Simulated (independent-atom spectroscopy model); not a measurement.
Simulated ion backscattering from a thin film (Rutherford cross sections with L'Ecuyer screening, mean atomic weights, no energy loss or resonances); ideal resolution, and atoms about as light as the ion give no peak. Conditions: 2 MeV ⁴He ions, scattering angle 165°.

Question: Which composition gives this spectrum?

| energy (keV) | relative intensity |
| --- | --- |
| 732 | 5.3 |
| 1349 | 6.1 |
| 1697 | 27.2 |
| 1786 | 100.0 |

In this model the signal per atom, relative to the largest, is 0.0176 for the peak at 732, 0.122 for the peak at 1349, 0.544 for the peak at 1697, 1.00 for the peak at 1786.

A. Ca₂La₄MoO₈
B. CaLa₂MoO₆
C. Ca₂LaMo₃O₇
D. Ca₂La₃MoO₆

Answer: B. Assignments: 732 O, 1349 Ca, 1697 Mo, 1786 La. Intensity over signal per atom gives O 5.3/0.0176 ≈ 300, Ca 6.1/0.122 ≈ 50, Mo 27.2/0.544 ≈ 50, La 100.0/1.00 ≈ 100, in the ratio 6 : 1 : 1 : 2.
